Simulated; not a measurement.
## How much do the gradients of KClO2 depend on the method?

Cell: a refined structure from the COD, ions relaxed with PBE at fixed cell.

Space group Cmcm (No. 63); a = 6.1446, b = 6.3798, c = 7.3755 Å.

| site | Wyckoff | site symmetry | x | y | z |
| --- | --- | --- | --- | --- | --- |
| K | 4a | 2/m.. | 0.0000 | 0.0000 | 0.0000 |
| Cl | 4c | m2m | 0.5000 | 0.9676 | 0.2500 |
| O | 8g | ..m | 0.2900 | 0.8225 | 0.2500 |

One atom of each set is listed; the run and its k-mesh use a cell of 8 atoms with edges of 4.43, 4.43, 7.38 Å.

First run. All values are calculated (DFT, PBE, plane waves and PAW, scalar-relativistic, 420 eV cutoff, Γ-centred 8×8×5 k-points, Fermi–Dirac smearing 0.05 eV), not measured.

```json
{"site": "K", "V_zz (10²¹ V/m²)": "1.01", "η": "0.52"}
{"site": "Cl", "V_zz (10²¹ V/m²)": "-50.6", "η": "0.46"}
{"site": "O", "V_zz (10²¹ V/m²)": "23.7", "η": "0.42"}
```

Second run. The same atoms and settings, except that the functional is r2SCAN and the cutoff is 500 eV.

(1) What does the second run give?

## Answers

(1) 

```tsv
site	V_zz	η	change of V_zz
K	1.12	0.56	+0.11
Cl	-50.4	0.48	+0.22
O	25.1	0.38	+1.37
```

The largest change of V_zz is on O, from 23.7 to 25.1. In per cent, |V_zz| changes by +11 on K, 0 on Cl, +6 on O (all sites that start above 0.5).

For the second run: The largest force is 0.4 eV/Å, so the atoms aren't at the calculated equilibrium and relaxing them would move these values.

Of two timed runs behind this (inputs of 8 atoms), the shorter took 1.7 min of wall time and the longer 1.9 min, on one thread of Arm Neoverse N1. Launch command: `dft run input.yaml --threads 1 --pin off --max-ram 3072MiB --backend cpu --events-out ev --progress --plain --runs-dir out`. The hosts were shared, so the times are rough. The program was a development build.
